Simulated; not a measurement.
CaGe2O5:
Space group C2/c (No. 15); a = 6.4704 Å, b = 8.7110 Å, c = 6.8139 Å, α = γ = 90.00°, β = 113.07°

| atom | site | symmetry | x | y | z |
|---|---|---|---|---|---|
| Ca | 4e | 2 | 0.0000 | 0.3299 | 0.2500 |
| Ge | 4e | 2 | 0.0000 | 0.6845 | 0.2500 |
| Ge | 4a | -1 | 0.0000 | 0.0000 | 0.0000 |
| O | 8f | 1 | 0.1081 | 0.2023 | 0.6014 |
| O | 8f | 1 | 0.3078 | 0.0588 | 0.0695 |
| O | 4e | 2 | 0.0000 | 0.0716 | 0.2500 |
(The calculation used a cell of 16 atoms; values per cell refer to that cell.)

Relaxed at zero pressure with the unnamed program at the LDA level (PAW).

Problem. The volume is raised by 6 % and shape and atoms relax at that volume. What pressure results, and how do the axes share the change?

Solution. -6.9 GPa; a 3.3 %, b 1.2 %, c 2.4 %; the energy rises by 15 meV/atom.

Problem. The gap sampled on the k-mesh is 2.98 eV before. And after?

Solution. 2.45 eV.

Problem. Give the new structure.

Solution. 
Space group C2/c (No. 15); a = 6.682 Å, b = 8.815 Å, c = 6.976 Å, α = γ = 90.00°, β = 114.27°

```tsv
atom	site	symmetry	x	y	z
Ca	4e	2	0.0000	0.3252	0.2500
Ge	4e	2	0.0000	0.6834	0.2500
Ge	4a	-1	0.0000	0.0000	0.0000
O	8f	1	0.1002	0.2043	0.5994
O	8f	1	0.3049	0.0551	0.0825
O	4e	2	0.0000	0.0682	0.2500
```

The phase is kept; no other phase was compared at this pressure.

The workflow started from a Materials Project entry (that database holds measured and hypothetical structures alike); the Crystallography Open Database copy checked does not list it. COD files the formula under space group No. 1, 2, so this cell is another polymorph or a model. Its standing as an ambient phase is unchecked. The LDA relaxation kept the symmetry of its start; whether a distortion lowers the energy is not shown. Scalar-relativistic: spin–orbit coupling is off unless named, which matters more the heavier the elements.

Potentials: the later of the program's two PAW sets.
